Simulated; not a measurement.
YbSn (L1₀ or tetragonal B2, P4/mmm) at seven volumes, plane-wave PAW r²SCAN, shape and atoms relaxed at each. One row is withheld.

```
V (Å³/atom)  P (GPa)
-----------  -------
24.008             ?
24.800          3.56
25.591          1.64
26.383          0.00
27.174         -1.40
27.965         -2.59
28.757         -3.60
```

Q: Fit the shown pressures and predict the withheld one.

A: P = (3/2)B₀(x^(7/2) − x^(5/2))[1 + (3/4)(B′ − 4)(x − 1)] with x = (V₀/V)^(2/3). Least squares on the six rows gives V₀ = 26.382 Å³/atom, B₀ = 50.4 GPa, B′ = 4.34. At V = 24.008, x = 1.0649 and P = 5.83 GPa. The run itself gave 5.82 GPa.

The workflow started from an entry of the Crystallography Open Database (COD). Whether it is the stable phase at ambient conditions was not checked. Symmetry was held in the r²SCAN relaxation; its stability against distortions is not shown here. The workflow began spin-polarised and lost its moments. The cell computed holds one magnetic atom, so no antiferromagnetic order was within reach. The 4f shell is in the valence. No Hubbard U is applied. Spin–orbit coupling is left out wherever it is not named.

Potentials: the later of the program's two PAW sets.
